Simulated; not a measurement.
A starting guess for YF$_{2}$:

```yaml
crystal:
  lattice:
    - [2.95200, 0.00000, 0.00000]
    - [-1.47600, 2.55650, 0.00000]
    - [0.00000, 0.00000, 12.21260]
  atoms:
    - { symbol: Y, position: [0.00000, 0.00000, 0.25000] }
    - { symbol: Y, position: [0.00000, 0.00000, 0.75000] }
    - { symbol: F, position: [0.33333, 0.66667, 0.36774] }
    - { symbol: F, position: [0.66667, 0.33333, 0.63226] }
    - { symbol: F, position: [0.66667, 0.33333, 0.86774] }
    - { symbol: F, position: [0.33333, 0.66667, 0.13226] }
```

Q: What pressure and largest force component does r²SCAN+D4 in a plane-wave PAW code find here?

A: 20.4 GPa and 0.65 eV/Å.

Q: Cell and atoms are relaxed under the start's symmetry. What changes?

A: The volume grows by 1.5 % and the energy changes by -353 meV/atom; space group P6_3/mmc. Structure at the end of this first relaxation, on a coarse k-mesh:
```yaml
crystal:
  lattice:
    - [3.38835, 0.00000, 0.00000]
    - [-1.69417, 2.93439, 0.00000]
    - [0.00000, 0.00000, 9.41140]
  atoms:
    - { symbol: Y, position: [0.00000, 0.00000, 0.25000] }
    - { symbol: Y, position: [0.00000, 0.00000, 0.75000] }
    - { symbol: F, position: [0.33333, 0.66667, 0.38680] }
    - { symbol: F, position: [0.66667, 0.33333, 0.61320] }
    - { symbol: F, position: [0.66667, 0.33333, 0.88680] }
    - { symbol: F, position: [0.33333, 0.66667, 0.11320] }
```

The start of the workflow was typed in or built on a structure type; neither database checked (COD, Materials Project) lists it. Its standing as an ambient phase is unchecked. The cell was relaxed with r²SCAN+D4 under the symmetry of its start; whether a distortion lowers the energy is not shown. The run is not spin-polarised.

Potentials: the earlier of the program's two PAW sets. The files were generated under PBE; for other functionals the program regenerates the frozen cores, and for LDA and PBEsol the local potential too.
